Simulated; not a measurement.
Al$_{2}$Au (MoSi2 or CaC2 type, I4/mmm) at seven volumes, plane-wave PAW PBEsol, shape and atoms relaxed at each. One row is withheld.

```json
[
 {"V (Å³/atom)": "15.195", "P (GPa)": "12.08"},
 {"V (Å³/atom)": "15.696", "P (GPa)": "?"},
 {"V (Å³/atom)": "16.197", "P (GPa)": "3.35"},
 {"V (Å³/atom)": "16.698", "P (GPa)": "0.00"},
 {"V (Å³/atom)": "17.199", "P (GPa)": "-2.77"},
 {"V (Å³/atom)": "17.700", "P (GPa)": "-5.10"},
 {"V (Å³/atom)": "18.201", "P (GPa)": "-6.94"}
]
```

Q: Fit the shown pressures and predict the withheld one.

A: P = (3/2)B₀(x^(7/2) − x^(5/2))[1 + (3/4)(B′ − 4)(x − 1)] with x = (V₀/V)^(2/3). Least squares on the six rows gives V₀ = 16.699 Å³/atom, B₀ = 101 GPa, B′ = 5.09. At V = 15.696, x = 1.0422 and P = 7.33 GPa. The run itself gave 7.34 GPa.

A made-up cell: these elements were put on the sites of a structure type; neither database checked (COD, Materials Project) lists it. COD files the formula under space group No. 225, so this cell is another polymorph or a model. Its standing as an ambient phase is unchecked. The PBEsol relaxation kept the symmetry of its start; of distortions, only those at the zone centre were tested. Spin–orbit coupling is left out wherever it is not named.

Potentials: the earlier of the program's two PAW sets. The files were generated under PBE; for other functionals the program regenerates the frozen cores, and for LDA and PBEsol the local potential too.
